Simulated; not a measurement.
AgI:
Space group F-43m (No. 216); a = b = c = 6.576 Å, α = β = γ = 90.00°

```tsv
atom	site	symmetry	x	y	z
Ag	4a	-43m	0.0000	0.0000	0.0000
I	4d	-43m	0.7500	0.7500	0.7500
```
(The calculation used a cell of 2 atoms; values per cell refer to that cell.)

Relaxed with r²SCAN. 

Task: HSE06 on this cell (PAW) gives a gap of 2.50 eV. What does r²SCAN give?

Result: 1.82 eV.

Cost on shared cores: the r²SCAN run (SCF on a 7×7×7 mesh, then bands and DOS) about 29 core-seconds (a rough figure), the HSE06 run (SCF on 6×6×6, then a few points) about 110 core-seconds (a rough figure); the tasks are unlike.

The cell was relaxed with r²SCAN under the symmetry of its start; phonons on a q-mesh show no instability. The run is not spin-polarised. Spin–orbit coupling is left out wherever it is not named.

Potentials: the later of the program's two PAW sets.

The program is a plane-wave DFT code.
